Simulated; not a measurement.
Input and command of a plane-wave DFT calculation:

```yaml
crystal:
  lattice:
    - [-1.8951776398, 1.8951776398, 4.2084492877]
    - [1.8951776398, -1.8951776398, 4.2084492877]
    - [1.8951776398, 1.8951776398, -4.2084492877]
  atoms:
    - { symbol: W, position: [0.5, 0.5, 0.0] }
    - { symbol: Al, position: [0.0, 0.0, 0.0] }
    - { symbol: Al, position: [0.75, 0.25, 0.5] }
    - { symbol: Al, position: [0.25, 0.75, 0.5] }
basis:
  ecutwfc: 420
kpoints:
  mp_grid: { grid: [6, 6, 6] }
hamiltonian:
  xc: pbesol
scf:
  occupations: { method: gaussian, width: 0.1 }
output:
  forces: true
  stress: true
  eigenvalues: true
```

```bash
dft run input.yaml --threads 1 --pin off --max-ram 2560MiB --backend cpu --events-out ev --progress --plain --runs-dir out
```

Processor: Arm Neoverse V1, 1 thread, on a host shared with other jobs.

Task: Estimate time, memory and problem size.

Result: About 2.3 s on 1 thread of Arm Neoverse V1 (shared host), peak memory 0.33 GiB. It solves 16 bands at 30 k points (the mesh reduced by symmetry) with about 1187 plane waves, in 6 SCF iterations.
